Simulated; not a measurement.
**LuTh3**

The computed numbers are results of LDA, scalar-relativistic (no spin polarisation) in a plane-wave PAW code at 420 eV, 6×6×6 k-mesh, Gaussian smearing of 0.05 eV. The datasets are the program's generated set soft_2.

```
Lu Th
1.0
     4.93486    0.00000    0.00000
     0.00000    4.93486    0.00000
     0.00000    0.00000    4.93486
Lu Th
1 3
Direct
  0.00000 0.00000 0.00000
  0.00000 0.50000 0.50000
  0.50000 0.00000 0.50000
  0.50000 0.50000 0.00000
```

The chain of runs began from a structure of the Materials Project database, expanded in volume; all values here are this work's own. Such entries can be computed or ordered models and not known phases.

At this volume the pressure is -1.9 GPa, so the search was stopped short, and this level's equilibrium lies at a smaller volume.

The cell has space group Pm-3m (read at 0.01 Å). In it the stress is -1.91, -1.91, -1.91, 0.00, 0.00, 0.00 GPa and the largest force component 0.000 eV/Å. Each change below starts from this cell, without further relaxation. Stress is in GPa, positive in compression, in the order xx, yy, zz, yz, xz, xy; energies are counted from the cell above and are free energies with the smearing's entropy, which match forces and stress in a metal.

What happens when atom 4 (Th) is moved by 0.12 Å along z?

The energy changes by 30.6 meV per cell, and the force on it along the shift is -0.512 eV/Å (−F/u = 4.27 eV/Å²). Stress: -1.83, -1.83, -1.89, 0.00, 0.00, 0.00.
```tsv
atom	Fx (eV/Å)	Fy	Fz
Lu1	0.000	0.000	-0.107
Th2	0.000	0.000	0.310
Th3	0.000	0.000	0.310
Th4	0.000	0.000	-0.512
```
In a harmonic crystal the energy would rise by −½F·u = ½ × 4.27 × 0.12² eV = 30.7 meV, which matches.

A single strain component, atoms carried along, gave the stress -1.90, -1.91, -1.90, 0.00, -0.45, 0.00. Which component, and about how large?

An engineering strain of 1 % in xz; the energy changes by 1.6 meV per cell.

Spin–orbit coupling, which matters for such heavy elements, is left out.

Timing: 3 timed runs behind this (LDA single point; inputs of 4 atoms) needed 6.6 to 11 s of wall time each, on 4 threads (processor not recorded). Launch command: `dft run input.yaml --threads 4 --pin off --max-ram 4096MiB --backend cpu --events-out ev --progress --plain --runs-dir out`. The program was a development build.
